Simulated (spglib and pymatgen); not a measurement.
**ZnSnO₃ structure problem**

Consider the following.

```cif
data_O6Sn2Zn2
_chemical_formula_sum 'Zn2 Sn2 O6'
_space_group_name_H-M_alt 'P 1'
_space_group_IT_number 1
_cell_length_a 5.68761
_cell_length_b 5.68761
_cell_length_c 5.68761
_cell_angle_alpha 56.442
_cell_angle_beta 56.442
_cell_angle_gamma 56.442
loop_
_space_group_symop_operation_xyz
  'x, y, z'
loop_
_atom_site_label
_atom_site_type_symbol
_atom_site_fract_x
_atom_site_fract_y
_atom_site_fract_z
_atom_site_occupancy
Zn1 Zn 0.36546 0.36546 0.36546 1
Zn2 Zn 0.63454 0.63454 0.63454 1
Sn1 Sn 0.14996 0.14996 0.14996 1
Sn2 Sn 0.85004 0.85004 0.85004 1
O1 O 0.04999 0.44575 0.75985 1
O2 O 0.95001 0.55425 0.24015 1
O3 O 0.75985 0.04999 0.44575 1
O4 O 0.24015 0.95001 0.55425 1
O5 O 0.44575 0.75985 0.04999 1
O6 O 0.55425 0.24015 0.95001 1
```

Q: What is the symmetry of this crystal? Give space group, standard cell and sites.

A: Trigonal, point group -3, Pearson symbol hR10; the primitive cell holds 10 atoms. Sites, in one of the equivalent choices of origin:

Space group R-3, hexagonal axes (No. 148); a = 5.3790 Å, b = 5.3790 Å, c = 14.2947 Å, α = 90.00°, β = 90.00°, γ = 120.00°

```csv
atom,site,symmetry,x,y,z
Zn,6c,3.,0.0000,0.0000,0.3655
Sn,6c,3.,0.0000,0.0000,0.1500
O,18f,1,0.3061,0.0080,0.2481
```

Structure: Materials Project mp-14628, relaxed with DFT. By spglib and pymatgen, symprec 0.01 Å.
